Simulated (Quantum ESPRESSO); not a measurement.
```yaml
crystal:
  lattice:
    - [3.23353, 0.00000, 0.00000]
    - [-1.61676, 2.80032, 0.00000]
    - [0.00000, 0.00000, 9.06213]
  atoms:
    - { symbol: Sc, position: [0.00000, 0.00000, 0.50000] }
    - { symbol: Sc, position: [0.00000, 0.00000, 0.00000] }
    - { symbol: H, position: [0.66667, 0.33333, 0.75000] }
    - { symbol: H, position: [0.33333, 0.66667, 0.25000] }
    - { symbol: O, position: [0.66667, 0.33333, 0.61559] }
    - { symbol: O, position: [0.33333, 0.66667, 0.38441] }
    - { symbol: O, position: [0.33333, 0.66667, 0.11559] }
    - { symbol: O, position: [0.66667, 0.33333, 0.88441] }
```
The geometry is a computed Materials Project entry, not a measured one. It is ScHO2 in P6₃/mmc; whether this form has been observed was not checked. Stability against distortions was not tested. The run has no spin polarisation.

A lattice sum over point charges, one formal value an element (Sc +3, H +1, O -2), with no Sternheimer factor, costs far less than a self-consistent run. Taken along the main axis of each site's self-consistent tensor, it gives:

| site | V along that axis, point charges (a.u.) |
|---|---|
| Sc (atoms 1, 2) | 0.013 |
| H (atoms 3, 4) | -0.592 |
| O (atoms 5, 6, 7, 8) | 0.102 |

### Question
How do the values of a PBE PAW density (pw.x of a modified build of Quantum ESPRESSO, JTH datasets) with the all-electron reconstruction of Petrilli and co-workers compare?

### Answer
```json
[
 {"site": "Sc", "Vzz, PAW (a.u.)": "0.364", "PAW over point charges": "28"},
 {"site": "H", "Vzz, PAW (a.u.)": "0.037", "PAW over point charges": "-0.1"},
 {"site": "O", "Vzz, PAW (a.u.)": "0.399", "PAW over point charges": "3.9"}
]
```
Along that axis the sign differs on H.  Cores are frozen. Against all-electron runs on small test molecules, this scheme's |Vzz| missed by −11 % on Sc, −3 to +1 % on H, −2 to +6 % on O.
